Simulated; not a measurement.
## Structure relaxation, FeCo

The start is a relaxed FeCo cell, doubled along one cell vector, shaken by Gaussian noise of σ = 0.08 Å a coordinate. The structure is fully relaxed (lattice and positions, P = 0) with PBE (plane waves to 420 eV, PAW, scalar-relativistic). The first steps use a coarse 11×11×6 k-mesh.

Starting cell:
```
FeCo
1.0
    2.84502     0.00000     0.00000
    0.00000     2.84502     0.00000
    0.00000     0.00000     5.69003
Fe Co
2 2
Direct
  0.97636   0.00734   0.01272
  0.02695   0.98946   0.49342
  0.49132   0.52784   0.23160
  0.50080   0.54165   0.76280
```
Spin-polarised start, with parallel moments on Fe, Co.

**Question.** What pressure does the first self-consistent step give?

**Answer.** +2.2 GPa (positive: the cell is compressed).

**Question.** Does it find its way back to the structure it was made from?

**Answer.** The parent structure is recovered, Pm-3m (No. 221).

**Question.** How do the shortest distances between atoms change?

**Answer.** The closest pairs of elements (up to four, under 3.6 Å), start → end: Co–Fe 2.31 → 2.46 Å; Co–Co 2.67 → 2.84 Å; Fe–Fe 2.74 → 2.84 Å.

Final values are on a 16×16×16 k-mesh of the relaxed cell. Spin state reached: ferromagnetic (net 2.27 μB/atom), from parallel starting moments; other spin orders were not run from this start.
